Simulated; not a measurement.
Input file for the unnamed code:

Unnamed-code input:
```yaml
crystal:
  lattice:
    - [1.3508225388, 0.7798977564, 4.2411289325]
    - [-1.3508225388, 0.7798977564, 4.2411289325]
    - [0.0, -1.5597955129, 4.2411289325]
  atoms:
    - { symbol: Cu, position: [0.0, 0.0, 0.0] }
    - { symbol: Pt, position: [0.5, 0.5, 0.5] }
kpoints:
  mp_grid: { grid: [18, 18, 18] }
  band_path:
    path:
      - [[0.0, 0.0, 0.0], [0.5, 0.5, 0.5], [0.8107898443, 0.1892101557, 0.5]]  # Γ-T-H_2
      - [[0.5, -0.1892101557, 0.1892101557], [0.5, 0.0, 0.0], [0.0, 0.0, 0.0], [0.3446050778, -0.3446050778, 0.0]]  # H_0-L-Γ-S_0
      - [[0.6553949222, 0.0, 0.3446050778], [0.5, 0.0, 0.5], [0.0, 0.0, 0.0]]  # S_2-F-Γ
    npoints: 16
basis: { xc_grid: 2 }
hamiltonian:
  xc: pbesol
  pseudopotentials: { kind: paw }
scf:
  n_extra_bands: 8
  convergence: { dr2_threshold: 0.0000000001 }
  occupations: { method: gaussian, width: 0.1 }
checkpoint: { write: metal.run }
output:
  forces: true
  stress: true
  eigenvalues: true
  cutoff_correction: 700 eV
  dos:
    e_range: [-15.0, 12.0]
    de: 0.05
    nscf_kmesh: { grid: [27, 27, 27] }
    projected: { site_lists: { cell: [Cu, Pt] } }
```

Output (shortened):

```
basis.fft_grid_basis auto: the FFT boxes are laid along the combinations [[1, 0, -1], [0, 1, -1], [0, 0, 1]] of the cell's own vectors, 2.702, 2.702 and 4.519 …
Pseudopotentials: kind: paw
Pseudopotential: Cu, paw, valence charge 19
Pseudopotential: Pt, paw, valence charge 18
Functional definition: PBEsol
Crystal: 2 atoms, lattice volume = 26.808 Å³
Basis set: ecut = 420 eV, 537 PW (Γ), FFT grids on a1−a3, a2−a3, a3, exchange–correlation on 40×40×64 points (8 copies of the dense FFT grid, shifted against one another)
Bands: 27, of which v1, the nominal top of the filled ones, is band 19 counted from 1 (18 counted from 0)
Symmetry: 12 space group operations
Space group: R-3m (ITA 166), of the structure as read, at distance tolerance 3.0e-5 Å
k-points: 580 of 5832
PAW frozen core: Cu, regenerated for the run's functional, and the local potential with it
PAW frozen core: Pt, regenerated for the run's functional, and the local potential with it
Initial wavefunctions: pseudopotential atomic-orbital guess
Eigensolver: davidson
Functional: x = pbesol(κ = 0.804, μ = 0.12345679012345678), c = pbesol(β = 0.046)
SCF iter   1: F=—  HF=-18972.903421 eV  |F-HF|=—  |Δ(HF+E_count)|=         —  Δρ=1.32e-2  dr2=3.48e-2  ethr=1.77e-3  ⟨swp⟩=5.0  Hψ=62894  notcnv=0  defer=257
all-band conjugate gradients solve this SCF's bands
preconditioner: auto → Kerker (q_TF=auto, 2.879 Å⁻¹)
SCF iter   2: F=—  HF=-18972.896463 eV  |F-HF|=—  |Δ(HF+E_count)|=   6.96e-3  Δρ=4.53e-3  dr2=9.85e-3  ethr=9.41e-5  ⟨swp⟩=2.1  Hψ=26151  notcnv=0  defer=632
SCF iter   3: F=—  HF=-18972.895000 eV  |F-HF|=—  |Δ(HF+E_count)|=   1.46e-3  Δρ=2.12e-3  dr2=2.26e-3  ethr=2.66e-5  ⟨swp⟩=1.0  Hψ=14256  notcnv=0  defer=632
SCF iter   4: F=—  HF=-18972.894488 eV  |F-HF|=—  |Δ(HF+E_count)|=   5.13e-4  Δρ=7.03e-4  dr2=2.84e-4  ethr=6.11e-6  ⟨swp⟩=1.2  Hψ=15198  notcnv=0  defer=632
SCF iter   5: F=—  HF=-18972.894411 eV  |F-HF|=—  |Δ(HF+E_count)|=   7.62e-5  Δρ=2.63e-4  dr2=3.29e-5  ethr=7.67e-7  ⟨swp⟩=1.5  Hψ=17375  notcnv=0  defer=632
SCF iter   6: F=—  HF=-18972.894403 eV  |F-HF|=—  |Δ(HF+E_count)|=   8.26e-6  Δρ=3.31e-5  dr2=3.22e-7  ethr=8.88e-8  ⟨swp⟩=2.1  Hψ=20437  notcnv=0  defer=632
SCF iter   7: F=—  HF=-18972.894403 eV  |F-HF|=—  |Δ(HF+E_count)|=   2.36e-7  Δρ=1.85e-5  dr2=5.48e-8  ethr=8.70e-10  ⟨swp⟩=2.0  Hψ=25011  notcnv=0  defer=632
SCF iter   8: F=—  HF=-18972.894403 eV  |F-HF|=—  |Δ(HF+E_count)|=   1.59e-9  Δρ=3.08e-6  dr2=2.50e-9  ethr=1.48e-10  ⟨swp⟩=2.1  Hψ=18981  notcnv=0  defer=632
SCF iter  10: F=-18972.894403 eV  HF=-18972.894403 eV  |F-HF|=7.28e-12  |Δ(HF+E_count)|=  6.55e-11  Δρ=2.36e-7  dr2=1.21e-11  ethr=1.00e-12  ⟨swp⟩=8.0  Hψ=66164  notcnv=0
SCF 1 converged in 10 iterations: F = -18972.894403 eV  dr2 = 1.21e-11
NSCF: frozen V_eff on 115 k-points
NSCF: frozen V_eff on 1834 k-points
SCF converged after 10 iterations
Free energy (F): -18972.894403 eV
Harris-Foulkes:  -18972.894403 eV  (|F-HF|=7.28e-12)
Internal energy: -18972.887237 eV  (E = F + TS)
E sigma→0 (E₀):  -18972.890820 eV
Entropy (-TS):   -0.007166 eV (-3.583 meV/atom)
Estimated correction to a cutoff of 700 eV: -0.004961 eV
Fermi energy:    20.258986 eV
--- Per-component energies (eV) ---
  E_band       = -469.197692
  E_kinetic    = 939.199713
  E_local      = -5602.078637  (includes V_loc(G=0)·N_el)
  E_nonlocal   = 597.290536
  E_hartree    = 2379.987214
  E_xc         = -349.699811
  E_vxc        = -418.237669  (∫ρ·V_xc dr)
  E_paw        = -10945.275583  (= ΣΔE_a)
  E_vpaw       = -745.346473  (= ΣTr[D̂ρ^β])
  E_aug_tail   = 0.000421  (compensation charges beyond the density's cutoff)
  E_ewald      = -5992.804273
  E_core_change = 0.493183  (= ΣΔE_core)
  E_smearing   = -0.007166  (= −TS)
  E_closure    = 0.000000  (closes the sum)
  Σ components = -18972.894403   (vs F -18972.894403, Δ=0.00e0)
  [band-id]    e_kinetic+e_local+e_nonlocal+2·e_hartree+e_vxc+e_vpaw+e_augmentation_tail = -469.197681   (vs E_band -469.197692, Δ=1.07e-5)
--- Forces (eV/Å), atoms counted from 1 ---
  atom   1  Cu     0.00000000     0.00000000     0.00000000
  atom   2  Pt     0.00000000     0.00000000     0.00000000
  max |Σ_I F_I| component: 0.0 eV/Å
--- Stress (GPa, compression-positive) ---
       -0.000062       0.000000       0.000000
        0.000000      -0.000062       0.000000
        0.000000       0.000000      -0.000080
  P = ⅓ Tr σ = -0.0001 GPa (-0.001 kbar)
  The stress holds the Pulay correction. Without it, at fixed plane waves, as pw.x and ABINIT print it: P = -0.0881 GPa
  The stress includes an estimate of the error left by incomplete SCF convergence (largest component 0.0002 GPa).
--- Band table (eV; the first three rows and the last of 580) ---
  k-point 0: bands = ["-91.5697", "-78.2185", "-49.1367", "-49.0646", "-49.0646", "-32.2665", "-32.2431", "-32.2431", "10.3477", "13.8476", "16.4661", "16.4661", "17.4331", "17.4331", "17.5847", "18.4907", "18.4907", "19.9138", "19.9138", "19.9833", "26.1345", "35.5827", "38.7746", "39.0076", "39.0076", "43.1433", "43.1433"]
  k-point 1: bands = ["-91.5696", "-78.2175", "-49.1365", "-49.0658", "-49.0649", "-32.2646", "-32.2579", "-32.2467", "10.4634", "13.9295", "16.4016", "16.5479", "17.3774", "17.4549", "17.6048", "18.4533", "18.5020", "19.0803", "19.8804", "20.9139", "26.1610", "35.7523", "38.2308", "38.7615", "38.8535", "42.3103", "42.9666"]
  k-point 2: bands = ["-91.5692", "-78.2147", "-49.1361", "-49.0696", "-49.0658", "-32.3006", "-32.2592", "-32.2570", "10.8022", "14.1642", "16.2293", "16.7824", "17.1886", "17.5201", "17.6619", "18.2765", "18.4593", "18.5409", "19.7843", "21.9112", "26.2627", "35.8421", "36.9257", "38.4430", "38.6143", "40.8482", "42.4794"]
  k-point 579: bands = ["-91.5697", "-78.2185", "-49.1362", "-49.0645", "-49.0645", "-32.2694", "-32.2431", "-32.2431", "11.6574", "13.6817", "16.3126", "16.7107", "16.7107", "17.4319", "17.8205", "17.8205", "18.3420", "18.3420", "19.2029", "19.2029", "32.6449", "35.9939", "36.0301", "41.2450", "41.2450", "41.7512", "41.7512"]
  band table: 27 of 27 bands, residual norms ≤ 1.0e-3 eV
```

Cost: around 50 core-seconds (rough) on shared cores.

The workflow started from a Materials Project entry (that database holds measured and hypothetical structures alike); the Crystallography Open Database copy checked does not list it. With Cu and Pt taken as one species the cell is close to the higher symmetry Fm-3m: this is the well-known ordered phase of CuPt, in which close-packed layers of Cu and of Pt alternate on a slightly distorted fcc lattice. Whether it is the stable phase at ambient conditions was not checked. Symmetry was held in the PBEsol relaxation; of distortions, only those at the zone centre were tested. The run is not spin-polarised. Axis ratios of metals converge slowly with the k-mesh, so a and c are less sure than the volume. Spin–orbit coupling is left out wherever it is not named.

Potentials: the later of the program's two PAW sets.

The unnamed code is a plane-wave DFT program.
